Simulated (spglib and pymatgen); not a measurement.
Space group Immm (No. 71); a = 4.334 Å, b = 6.437 Å, c = 7.558 Å, α = 90.00°, β = 90.00°, γ = 90.00°

```csv
atom,site,symmetry,x,y,z
Cs,4i,mm2,0.0000,0.0000,0.2536
O,4g,m2m,0.0000,0.3828,0.0000
```

Q: How many optical modes are there at Γ, of which symmetry, and which show in IR and Raman spectra?

A: Point group mmm, 4 atoms in the primitive cell, 12 modes. Γ = 2Ag + B1g + B2g + 2B3g + 2B1u + 2B2u + 2B3u. Acoustic: B1u + B2u + B3u. IR active: B1u + B2u + B3u. Raman active: 2Ag + B1g + B2g + 2B3g. Silent: none. (Labels as in phonopy's character tables, standard setting.)

Structure: Materials Project mp-7896, relaxed with DFT. By spglib and pymatgen, symprec 0.01 Å.
